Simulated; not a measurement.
Method: DFT PBE, scalar-relativistic, plane waves, PAW. No spin polarisation.

A search for Sn2Sb3Te relaxed 26 candidates briefly (structure types from databases with the species swapped, cells proposed by chemical analogy and random cells on Wyckoff sites, of up to 6 atoms) and refined the best few, then tested the leader with random kicks and phonons.

Energies over the elements count from the elements' standard structures at the same level, with no fitted energy shifts. The references include grey tin.

Question: Which structure came out lowest?

Answer: Space group P-3m1 (No. 164), trigonal, a = 4.430 Å, c = 10.801 Å. Around Sn lie 3 Sb at 3.08 Å and 3 Te at 3.19 Å; Sb on a site of symmetry 3m has 3 Sn at 3.08 Å and 3 Sb at 3.12 Å; around Sb on a site of symmetry -3m lie 6 Sb at 3.12 Å; Te has 6 Sn at 3.19 Å. It came from a cell proposed by chemical analogy (P-3m1). The next of the refined candidates lies 24 meV/atom higher. Its energy over the elements is −0.05 eV/atom, and it has no gap on the mesh. It still has imaginary phonons, to 51i cm⁻¹, so a distorted form should lie lower (phonons of metals hang on the k mesh). A kick in a repeat of the cell that fits the soft mode lowered it by 16 meV/atom on a coarse mesh, which no converged run confirmed.

```xyz
6
Lattice="4.4300 0.0000 0.0000 -2.2150 3.8365 0.0000 0.0000 0.0000 10.8013" Properties=species:S:1:pos:R:3 pbc="T T T"
Sn    0.0000    2.5577    1.9047
Sn    2.2150    1.2788    8.8966
Sb    0.0000    2.5577    7.1816
Sb    0.0000    0.0000    5.4006
Sb    2.2150    1.2788    3.6197
Te    0.0000    0.0000    0.0000
```

It is the lowest that this search found, not a proven ground state; larger cells weren't tried, and a mixture of other phases may lie lower. These runs have no spin–orbit coupling, which can matter for Sb and Te. The reference form of Te is held partly by dispersion forces, which this level lacks. The runs of the search kept here took about 240 CPU minutes on Intel(R) Xeon(R) Platinum 8259CL CPU @ 2.50GHz (Skylake/Cascade Lake), a shared host. Some types were kept out of the candidates beforehand, so the set may lack a known form.
